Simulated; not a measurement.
The relaxed structure here is a generated cell of ZrRu: the first start was made by placing the elements on the sites of a structure type, and the end was not matched to a known phase here, so it may be hypothetical.

The end point of a relaxation of ZrRu. Space group R3m (No. 160). Level of theory: PBEsol (plane waves to 420 eV, PAW, scalar-relativistic).

```cif
data_Ru9Zr9
_chemical_formula_sum 'Zr9 Ru9'
_space_group_name_H-M_alt 'R3m :H'
_space_group_IT_number 160
_space_group_name_Hall 'R 3 -2"'
_cell_length_a 2.95895
_cell_length_b 2.95895
_cell_length_c 41.63307
_cell_angle_alpha 90.000
_cell_angle_beta 90.000
_cell_angle_gamma 120.000
loop_
_atom_site_label
_atom_site_type_symbol
_atom_site_symmetry_multiplicity
_atom_site_Wyckoff_symbol
_atom_site_fract_x
_atom_site_fract_y
_atom_site_fract_z
_atom_site_occupancy
Zr1 Zr 3 a 0.00000 0.00000 0.98801 1
Zr2 Zr 3 a 0.00000 0.00000 0.76566 1
Zr3 Zr 3 a 0.00000 0.00000 0.21009 1
Ru1 Ru 3 a 0.00000 0.00000 0.92880 1
Ru2 Ru 3 a 0.00000 0.00000 0.70662 1
Ru3 Ru 3 a 0.00000 0.00000 0.15082 1
```
(The calculation used a cell of 6 atoms; values per cell refer to that cell.)

- Volume per atom = 17.54 Å³
- Density = 9.10 g/cm³
- Band gap = no gap (metallic)
- Density of states at the Fermi level = about 0.90 states/eV/atom (0.05 eV Fermi–Dirac broadening, 18×18×18 k-mesh)
- Shortest distances = Ru–Zr 2.46 Å; Ru–Ru 2.96 Å; Zr–Zr 2.96 Å
- k-mesh = 18×18×18

Band energies at high-symmetry points (eV from the Fermi level; labels of this space group; no spin-orbit coupling), from −5 eV up to 1.5 eV:

| point | energies |
|---|---|
| Γ | -4.15 -4.13 -3.47 -1.70 -1.63 -1.63 -1.60 -1.60 -1.58 -1.58 -1.54 -1.53 -0.80 -0.80 -0.79 -0.79 -0.49 -0.49 |
| T | -4.94 -4.14 -3.79 -3.77 -1.99 -1.63 -1.63 -1.61 -1.61 -1.57 -1.57 -1.42 -1.41 -0.87 -0.87 -0.61 -0.61 -0.60 -0.60 |
| H2 | -3.66 -3.41 -3.15 -3.11 -2.94 -2.87 -2.64 -2.54 -2.41 -2.33 -2.28 -2.25 -1.91 -1.83 -1.74 0.79 0.98 1.10 1.18 1.20 1.24 1.33 |
| H0 | -3.66 -3.41 -3.15 -3.11 -2.94 -2.87 -2.64 -2.54 -2.41 -2.33 -2.28 -2.25 -1.91 -1.83 -1.74 0.79 0.98 1.10 1.18 1.20 1.24 1.33 |
| L | -4.56 -4.29 -4.13 -3.97 -3.82 -3.54 -3.22 -3.04 -2.79 -1.83 -1.48 -1.46 -1.44 -1.09 -0.70 -0.64 0.11 0.79 1.15 1.17 1.18 |
| S0 | -3.66 -3.41 -3.17 -3.04 -3.02 -2.83 -2.65 -2.53 -2.41 -2.33 -2.28 -2.25 -1.90 -1.84 -1.74 0.79 0.98 1.11 1.18 1.20 1.25 1.32 |
| S2 | -3.66 -3.41 -3.17 -3.04 -3.02 -2.83 -2.65 -2.53 -2.41 -2.33 -2.28 -2.25 -1.90 -1.84 -1.74 0.79 0.98 1.11 1.18 1.20 1.25 1.32 |
| F | -4.48 -4.34 -4.08 -4.04 -3.91 -3.61 -3.31 -2.74 -2.54 -2.23 -1.65 -1.39 -1.15 -1.01 -0.99 -0.55 0.13 0.72 1.16 1.17 1.18 |

The calculation was run without spin polarisation, so magnetic order was not tested.

The run could not lose the symmetry of its start: the end is stationary, and may be a saddle point rather than a minimum.
